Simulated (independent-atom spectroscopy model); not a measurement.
Model calculation of the refractive index n = 1 − δ + i β from Henke atomic scattering factors, independent atoms; the tables cover 30 eV to 30 keV.

The intended calculation: BaBr₂F₈, density 4.008 g/cm³, photon energy 1486.7 eV.

**Question.** This was typed. What does the program do?

```yaml
formula: BaBr2F8
density: -4.008   # g/cm3
photon_energy: 1486.7   # eV
```

**Answer.** It refuses the input: density must be positive. The density has a minus sign. The sound input gives δ = 2.656e-04 and β = 6.564e-05.
